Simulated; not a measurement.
## SiOs squeezed and stretched

A database entry relaxed whole under r2SCAN (P2_13):

```
Si Os
1.0
     4.75870    0.00000    0.00000
     0.00000    4.75870    0.00000
     0.00000    0.00000    4.75870
Si Os
4 4
Direct
  0.83555 0.83555 0.83555
  0.66445 0.16445 0.33555
  0.33555 0.66445 0.16445
  0.16445 0.33555 0.66445
  0.12362 0.12362 0.12362
  0.37638 0.87638 0.62362
  0.62362 0.37638 0.87638
  0.87638 0.62362 0.37638
```

The cell was scaled uniformly, its shape held, and the atoms relaxed at each volume with plane-wave PAW DFT (r2SCAN, 500 eV, 6×6×6 Γ-centred mesh, fermi-dirac occupations of width 0.020 eV; no spin, no spin-orbit coupling). One row is withheld.

```csv
volume (Å³/atom),energy over the lowest (meV/atom),pressure (GPa),gap over mesh and path (eV)
12.662,38.4,16.21,0.59
12.931,16.3,10.25,0.61
13.201,3.9,4.78,0.63
13.470,0.0,0.01,0.63
13.740,?,?,?
14.009,13.9,-7.86,0.61
14.278,30.1,-11.27,0.60
```

Problem. Fit the pressures of the other rows to the third-order Birch-Murnaghan form.

Solution. With f = [(V₀/V)^(2/3) − 1]/2 and P = 3B₀f(1 + 2f)^(5/2)[1 + 3(B₀′ − 4)f/2], least squares gives V₀ = 13.47 Å³ an atom, B₀ = 224 GPa and B₀′ = 5.0; the rows miss the fit by 0.07 GPa. The slope of the energies differs from these pressures by 0.10 GPa.

Problem. How does the gap move with volume?

Solution. It runs from 0.59 eV at the smallest volume to 0.60 eV at the largest, not along one parabola: a band edge changes its place in the zone on the way, so no one slope is given.

Problem. What does the withheld row hold?

Solution. The fit gives -4.17 GPa at 13.740 Å³; the run gave -4.18 GPa and 3.6 meV an atom. Its gap is 0.62 eV.

Caveats: the shape of the cell was held; 0 K, fixed nuclei; the symmetry was kept, and this need not be the phase that is stable at 0 K; one mesh for all volumes; r2SCAN gaps lie as a rule under measured ones; pressure is positive in compression.

Cost: 8 timed runs behind this (inputs of 8 atoms) took 30 to 70 s of wall time each (median 49 s), on 2 threads of Intel Xeon Platinum 8375C (Ice Lake). Launch command: `dft run input.yaml --threads 2 --pin off --max-ram 5632MiB --backend cpu --events-out ev --progress --plain --runs-dir out`. The hosts were shared, so the times are rough. The program was a development build.
